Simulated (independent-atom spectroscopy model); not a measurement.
## X-ray reflectivity of In / Pd / GaP / VO₂ / MgO

Calculated: specular X-ray reflectivity by Parratt recursion with Névot-Croce roughness and Henke factors; no beam divergence or background; θ is the grazing angle of incidence, not 2θ. Photon energy 6930.3 eV; layers from the top.

```tsv
layer	density (g/cm³)	thickness (nm)	roughness of its top (nm)
In	6.85	3.87	0.35
Pd	11.21	35.6	0.76
GaP	4.07	55.1	0.72
VO₂	4.12	33	0.42
MgO	3.58	substrate	0.39
```

(θ (°), log₁₀ R): (0.060, -0.01), (0.070, -0.02), (0.080, -0.02), (0.090, -0.02), (0.100, -0.02), (0.110, -0.03), (0.120, -0.03), (0.130, -0.03), (0.140, -0.04), (0.150, -0.04), (0.160, -0.04), (0.170, -0.04), (0.180, -0.05), (0.190, -0.05), (0.200, -0.05), (0.210, -0.06), (0.220, -0.06), (0.230, -0.06), (0.240, -0.07), (0.250, -0.07), (0.260, -0.07), (0.270, -0.08), (0.280, -0.08), (0.290, -0.09), (0.300, -0.09), (0.310, -0.09), (0.320, -0.10), (0.330, -0.11), (0.340, -0.11), (0.350, -0.12), (0.360, -0.12), (0.370, -0.13), (0.380, -0.14), (0.390, -0.15), (0.400, -0.15), (0.410, -0.16), (0.420, -0.18), (0.430, -0.19), (0.440, -0.20), (0.450, -0.22), (0.460, -0.24), (0.470, -0.26), (0.480, -0.29), (0.490, -0.33), (0.500, -0.38), (0.510, -0.44), (0.520, -0.53), (0.530, -0.64), (0.540, -0.76), (0.550, -0.88), (0.560, -0.99), (0.570, -1.13), (0.580, -1.31), (0.590, -1.47), (0.600, -1.54), (0.610, -1.54), (0.620, -1.58), (0.630, -1.70), (0.640, -1.91), (0.650, -2.21)

The reflectivity stays below one half from 0.49° on. Away from its ends the grid shows no minima deeper than 0.02 in log₁₀ R, and log₁₀ R is -2.2 at 0.65°.
